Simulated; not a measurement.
Polymorphs of YOF, each relaxed with plane-wave PAW PBEsol:

A: P4/nmm
a = 3.811 Å, b = 3.811 Å, c = 5.422 Å, α = 90.00°, β = 90.00°, γ = 90.00°

```
atom  site  symmetry       x       y       z
----  ----  --------  ------  ------  ------
Y       2c       4mm  0.0000  0.5000  0.2887
O       2b      -4m2  0.5000  0.5000  0.5000
F       2a      -4m2  0.0000  0.0000  0.0000
```

B: R-3m
a = b = 3.774 Å, c = 18.818 Å, α = β = 90.00°, γ = 120.00°

| atom | site | symmetry | x | y | z |
|---|---|---|---|---|---|
| Y | 6c | 3m | 0.0000 | 0.0000 | 0.2587 |
| O | 6c | 3m | 0.0000 | 0.0000 | 0.3785 |
| F | 6c | 3m | 0.0000 | 0.0000 | 0.1301 |

Q: Order them by energy per atom at 0 K (lowest first) at the level PBEsol.

A: B (+0 meV/atom), A (+12 meV/atom)

Q: Give each one's gap.

A: A 5.03 eV; B 4.95 eV.

Standing as an ambient phase not checked: A; B. All cells were relaxed under the symmetry of their starts (and spin orders); stability against distortions was not tested throughout. Rows with no word on spin ran without spin polarisation. Spin–orbit coupling is left out wherever it is not named.

Energies hold the estimated change up to a 700 eV cutoff; steps of a few meV lie near the error of the meshes.

Potentials: the later of the program's two PAW sets.
